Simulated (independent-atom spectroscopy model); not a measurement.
## EuGa₂: microprobe k-ratios

Material: EuGa₂, density 7.328 g/cm³ (from a DFT-relaxed cell). Simulated microprobe data: single-scattering Monte Carlo (8000 tracks, Dirac elastic cross sections, Joy-Luo stopping), k-ratios against notional pure-element standards, absorption on the way out, no fluorescence or Coster-Kronig feeding. H to Be give no line.

Beam 15 keV at normal incidence, take-off angle 40°.

```
 line  mass share (%)  k-ratio  k / mass fraction  escaping fraction  mean depth (nm)
Eu Lα            52.2    0.489               0.94               0.96              180
Ga Lα            47.8    0.477               1.00               0.66              250
```

Run: 0.71 s of CPU time on 1 thread of Intel(R) Xeon(R) Processor @ 2.60GHz (shared host), peak memory 0.87 GiB. The time includes the standards where they had not yet been cached.
